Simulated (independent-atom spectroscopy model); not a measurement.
Simulated for a thin foil from relativistic binary-encounter-Bethe cross sections with tabulated yields, Coster-Kronig feeding and branching; no absorption or detector response. Only a fixed set of main lines is modelled (Kα, Kβ; from Sc Lℓ, Lη, Lα, Lβ1-4,6,15, Lγ1-3; from Gd Mα and Mβ, which are rough), and Siegbahn partners within 80 eV are merged at their weighted mean. Lines under 0.5 % are left out. Conditions: 200 keV beam, spectrum up to 40 keV.

Q: Every element of the compound shows at least one peak. Which elements are present, and in what ratio?

```
energy (keV)  relative intensity
       0.957                 3.6
       0.984                 1.5
       1.098                68.7
       1.125                31.3
       1.193                 3.9
       2.307               100.0
       2.464                 6.2
       9.243                63.3
      10.263                 8.9
```

In this model the signal per atom, relative to the largest, is 1.00 for the peak at 1.098, 0.970 for the peak at 2.307.

A: Ga₂S₃. Assignments: 0.957 Ga Lℓ, 0.984 Ga Lη, 1.098 Ga Lα1,2, 1.125 Ga Lβ1, 1.193 Ga Lβ3,4, 2.307 S Kα1,2, 2.464 S Kβ1,3, 9.243 Ga Kα1,2, 10.263 Ga Kβ1,3. Intensity over signal per atom gives Ga 68.7/1.00 ≈ 69, S 100.0/0.970 ≈ 100, in the ratio 2 : 3.
